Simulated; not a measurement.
Gd2O3:
```cif
data_Gd16O24
_chemical_formula_sum 'Gd16 O24'
_space_group_name_H-M_alt 'P 1'
_space_group_IT_number 1
_cell_length_a 9.39924
_cell_length_b 9.39924
_cell_length_c 9.39924
_cell_angle_alpha 109.471
_cell_angle_beta 109.471
_cell_angle_gamma 109.471
loop_
_space_group_symop_operation_xyz
  'x, y, z'
loop_
_atom_site_label
_atom_site_type_symbol
_atom_site_fract_x
_atom_site_fract_y
_atom_site_fract_z
_atom_site_occupancy
Gd1 Gd 0.50000 0.50000 0.50000 1
Gd2 Gd 0.50000 0.00000 0.00000 1
Gd3 Gd 0.00000 0.50000 0.00000 1
Gd4 Gd 0.00000 0.00000 0.50000 1
Gd5 Gd 0.21856 0.96856 0.25000 1
Gd6 Gd 0.78144 0.03144 0.75000 1
Gd7 Gd 0.28144 0.53144 0.75000 1
Gd8 Gd 0.71856 0.46856 0.25000 1
Gd9 Gd 0.25000 0.21856 0.96856 1
Gd10 Gd 0.75000 0.78144 0.03144 1
Gd11 Gd 0.75000 0.28144 0.53144 1
Gd12 Gd 0.25000 0.71856 0.46856 1
Gd13 Gd 0.96856 0.25000 0.21856 1
Gd14 Gd 0.03144 0.75000 0.78144 1
Gd15 Gd 0.53144 0.75000 0.28144 1
Gd16 Gd 0.46856 0.25000 0.71856 1
O1 O 0.77002 0.54133 0.52995 1
O2 O 0.22998 0.45867 0.47005 1
O3 O 0.51139 0.24008 0.97005 1
O4 O 0.48861 0.75992 0.02995 1
O5 O 0.72998 0.25992 0.77131 1
O6 O 0.27002 0.74008 0.22869 1
O7 O 0.98861 0.95867 0.72869 1
O8 O 0.01139 0.04133 0.27131 1
O9 O 0.52995 0.77002 0.54133 1
O10 O 0.47005 0.22998 0.45867 1
O11 O 0.97005 0.51139 0.24008 1
O12 O 0.02995 0.48861 0.75992 1
O13 O 0.77131 0.72998 0.25992 1
O14 O 0.22869 0.27002 0.74008 1
O15 O 0.72869 0.98861 0.95867 1
O16 O 0.27131 0.01139 0.04133 1
O17 O 0.54133 0.52995 0.77002 1
O18 O 0.45867 0.47005 0.22998 1
O19 O 0.24008 0.97005 0.51139 1
O20 O 0.75992 0.02995 0.48861 1
O21 O 0.25992 0.77131 0.72998 1
O22 O 0.74008 0.22869 0.27002 1
O23 O 0.95867 0.72869 0.98861 1
O24 O 0.04133 0.27131 0.01139 1
```
The run started spin-polarised and ended ferromagnetic, with 112 μB per cell.

Relaxed with PBE.

Which orbitals make up the states near the band edges in PBE in a plane-wave PAW code?

Top 1 eV of the valence band: O 2p 75 %, Gd 4f 18 %. Bottom 1 eV of the conduction band: Gd 4f 96 %. Projections are on Löwdin-orthogonalised atomic valence shells; empty p or d shells of many metals are not among them.

Tabulate the density of states.

States/eV per cell of 40 atoms, in 0.25 eV bins, energy from the valence-band maximum.

| E (eV) | total | Gd 4f | O 2p | Gd 5d |
|---|---|---|---|---|
| -3.76 | 0.00 | 0.00 | 0.00 | 0.00 |
| -3.51 | 4.54 | 0.23 | 2.86 | 1.13 |
| -3.26 | 25.61 | 2.03 | 16.46 | 5.34 |
| -3.01 | 43.57 | 4.31 | 28.35 | 7.87 |
| -2.76 | 56.70 | 7.62 | 36.22 | 10.09 |
| -2.51 | 101.98 | 32.73 | 53.61 | 13.22 |
| -2.26 | 143.80 | 72.98 | 57.43 | 11.00 |
| -2.01 | 154.47 | 117.36 | 29.53 | 6.09 |
| -1.76 | 184.95 | 143.63 | 32.50 | 7.01 |
| -1.51 | 65.70 | 25.93 | 32.48 | 5.34 |
| -1.26 | 57.20 | 14.18 | 36.92 | 4.12 |
| -1.01 | 60.97 | 10.76 | 44.98 | 3.02 |
| -0.76 | 55.66 | 8.57 | 43.20 | 2.08 |
| -0.51 | 36.91 | 8.48 | 25.84 | 1.55 |
| -0.26 | 24.05 | 4.99 | 17.74 | 0.72 |
| -0.01 | 7.91 | 1.52 | 6.10 | 0.12 |
| 0.24 | 0.00 | 0.00 | 0.00 | 0.00 |
| 0.49 | 0.00 | 0.00 | 0.00 | 0.00 |
| 0.74 | 0.00 | 0.00 | 0.00 | 0.00 |
| 0.99 | 0.00 | 0.00 | 0.00 | 0.00 |
| 1.24 | 0.00 | 0.00 | 0.00 | 0.00 |
| 1.49 | 0.00 | 0.00 | 0.00 | 0.00 |
| 1.74 | 0.00 | 0.00 | 0.00 | 0.00 |
| 1.99 | 0.00 | 0.00 | 0.00 | 0.00 |
| 2.24 | 0.00 | 0.00 | 0.00 | 0.00 |
| 2.49 | 0.00 | 0.00 | 0.00 | 0.00 |
| 2.74 | 0.00 | 0.00 | 0.00 | 0.00 |
| 2.99 | 5.94 | 4.95 | 0.05 | 0.39 |
| 3.24 | 207.05 | 200.40 | 0.52 | 4.19 |
| 3.49 | 172.52 | 167.28 | 2.59 | 1.70 |
| 3.74 | 63.61 | 58.28 | 3.68 | 0.82 |
| 3.99 | 8.61 | 0.03 | 1.19 | 6.04 |
| 4.24 | 7.65 | 0.14 | 1.01 | 5.02 |
| 4.49 | 9.54 | 0.35 | 1.21 | 6.15 |
| 4.74 | 23.33 | 1.45 | 3.11 | 15.31 |
| 4.99 | 14.67 | 0.66 | 2.05 | 10.01 |
| 5.24 | 27.35 | 0.82 | 4.21 | 19.30 |
| 5.49 | 28.83 | 0.90 | 3.99 | 20.70 |
| 5.74 | 23.31 | 0.53 | 3.30 | 17.39 |
| 5.99 | 30.82 | 0.64 | 4.02 | 23.28 |
| 6.24 | 28.59 | 0.33 | 2.95 | 22.63 |
| 6.49 | 21.30 | 0.19 | 1.66 | 17.04 |

Space group Ia-3 (bixbyite). The cell was relaxed with PBE under the symmetry of its start. The final state is ferromagnetic, not a proven ground state. Caveat: open 4f shells can settle in a state that is not the lowest. The program gave a warning on the electronic state, which may not be the lowest. No Hubbard U is applied. Scalar-relativistic: spin–orbit coupling is off unless named, which matters more the heavier the elements.

Potentials: the later of the program's two PAW sets.
